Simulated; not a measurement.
Q: Write an input for a single-point calculation of CmP with PBE (scalar-relativistic), a cutoff of 420 eV (density cutoff 4 times that), a Γ-centred 6×6×4 mesh and Gaussian smearing of 0.05 eV, with collinear spin, starting moments 7.00, 7.00, 0.00, 0.00 μB on the atoms in order. Forces, stress and eigenvalues are wanted, and also Löwdin populations. The structure:
```
Cm P
1.0
     4.6271520431    0.0000000000    0.0000000000
    -2.3135760215    4.0072312165    0.0000000000
     0.0000000000    0.0000000000    7.5782067115
Cm P
2 2
Direct
  0.6666666667 0.3333333333 0.0000000000
  0.3333333333 0.6666666667 0.5000000000
  0.6666666667 0.3333333333 0.6252000000
  0.3333333333 0.6666666667 0.1252000000
```

A: 
```yaml
crystal:
  lattice:
    - [4.6271520431, 0.0, 0.0]
    - [-2.3135760215, 4.0072312165, 0.0]
    - [0.0, 0.0, 7.5782067115]
  atoms:
    - { symbol: Cm, position: [0.6666666667, 0.3333333333, 0.0], spin: 7.0 }
    - { symbol: Cm, position: [0.3333333333, 0.6666666667, 0.5], spin: 7.0 }
    - { symbol: P, position: [0.6666666667, 0.3333333333, 0.6252] }
    - { symbol: P, position: [0.3333333333, 0.6666666667, 0.1252] }
basis:
  ecutwfc: 420
  ecutrho_ratio: 4
kpoints:
  mp_grid: { grid: [6, 6, 4] }
hamiltonian:
  xc: pbe
scf:
  occupations: { method: gaussian, width: 0.05 }
output:
  forces: true
  stress: true
  eigenvalues: true
  populations: true
magnetization:
  spin_polarized: true
```

Run as written, it has 46 valence electrons, 2767 plane waves at Γ, 12 symmetry operations and 21 irreducible k-points; it took 10 SCF iterations in all. 

This is a trial structure: such lanthanide and actinide compounds mostly take the rock-salt structure.

Run time: the PBE single point behind this (4 atoms in its input) took 21 s of wall time on 2 threads (processor not recorded). The program was a development build.
